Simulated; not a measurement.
Clean, relaxed (110) surface of Si2W, space group I4/mmm (No. 139) (top face towards +c; atoms held fixed, by place in the list: 1, 2, 3, 4, 5, 6):

```xyz
12
Lattice="4.5290 0.0000 0.0000 -2.2645 3.9079 0.0000 0.0000 0.0000 23.7935" Properties=species:S:1:pos:R:3 pbc="T T T"
Si    0.0000    1.2935    8.5000
Si    2.2645    2.6144    8.5000
W     2.2645    0.0000    8.5000
Si    2.2645    1.2935   10.7645
Si    0.0000    2.6144   10.7645
W     0.0000    0.0000   10.7645
Si    0.0000    1.2975   13.0447
Si    2.2645    2.6104   13.0447
W     2.2645    0.0000   12.9967
Si    2.2645    1.2617   15.3345
Si    0.0000    2.6461   15.3345
W     0.0000    0.0000   15.1669
```

Theory: DFT PBEsol, scalar-relativistic, plane waves, PAW. Settings: cutoff 420 eV, Γ-centred mesh 7×7×1 on the computed 12-atom cell, Gaussian smearing of 0.10 eV; no spin polarisation. The cell repeats along c with a dipole correction in the vacuum.

N2 is adsorbed on the top face, one adsorbate per 17.7 Å², and relaxed from 3 starting sites (fractions of a and b). E_ads counts from the clean slab and the free adsorbate (spin-polarised where it has unpaired electrons); negative means bound. Heights count from the highest slab atom after relaxation. Δφ is the top face's. Δp counts per cell along +c. Bonded neighbours lie within 1.25 times the sum of covalent radii (1.35 for H) and, on that scale, within 12 % of the closest. With the adsorbate the cell is lengthened along c to keep the vacuum.

```
                           start ends at E_ads (eV) height (Å) shortest contact  Δφ (eV)  Δp (e·Å) whole?
        top (Si) at (0.34, 0.68) not bound       -0.02        4.06
hollow (Si-W-Si) at (0.67, 0.00) (0.00, 0.00), 1 bonded neighbour (W)       -1.18        1.99        N–W 2.04 Å    +0.96    -0.098     yes
   bridge (Si-W) at (0.67, 0.84) (0.00, 0.00), 1 bonded neighbour (W)       -1.18        1.99        N–W 2.04 Å    +0.96    -0.098     yes
```


Each end is the local minimum or symmetric point that its start leads to. The slab is only 6.8 Å thick, so the energies aren't converged with thickness.

Wall-clock times, where recorded: PBEsol cell relaxation (3 atoms), 1.7 min; PBEsol relaxation (5 runs, 2 to 14 atoms), 28 s to 19 min each. They ran on one thread of Intel Xeon Platinum 8259CL (Skylake/Cascade Lake) or Intel Xeon Platinum 8488C (Sapphire Rapids), where recorded. Launch command of the longest: `dft run input.yaml --threads 1 --pin off --max-ram 2560MiB --backend cpu --events-out ev --progress --plain --runs-dir out`. Each time covers all that its run computed. Some hosts were shared, and the program was a development build.
